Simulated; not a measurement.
GaP:
Space group P6₃/mmc (No. 194); a = 3.565 Å, b = 3.565 Å, c = 6.051 Å, α = 90.00°, β = 90.00°, γ = 120.00°

```
atom  site  symmetry       x       y       z
----  ----  --------  ------  ------  ------
Ga      2a      -3m.  0.0000  0.0000  0.0000
P       2c      -6m2  0.3333  0.6667  0.2500
```

Relaxed with PBEsol.

Question: Decompose the optical modes at the zone centre into irreducible representations, and say which are infrared and Raman allowed.

Answer: Point group 6/mmm: Γ_opt = A2u + B1g + B2u + E1u + E2g + E2u. Infrared: A2u, E1u. Raman: E2g.

Question: Assign frequencies (DFPT, plane-wave PAW PBEsol).

Answer: E2u 89, A2u 120, E2g 187, B2u 188, E1u 196, B1g 262 cm⁻¹.

Subscripts of B labels follow the axes of the standard setting.

Space group P6_3/mmc (NiAs type). A made-up cell: these elements were put on the sites of a structure type; neither database checked (COD, Materials Project) lists it. It is not the phase usual at ambient conditions (space group No. 216). Symmetry was held in the PBEsol relaxation; whether a distortion lowers the energy is not shown. As this level gives no gap, phonon frequencies hold no LO–TO term and depend on the k-mesh and smearing (Fermi–Dirac, 0.1 eV here). Scalar-relativistic: spin–orbit coupling is off unless named, which matters more the heavier the elements.

Potentials: the earlier of the program's two PAW sets. The files were generated under PBE; for other functionals the program regenerates the frozen cores, and for LDA and PBEsol the local potential too.
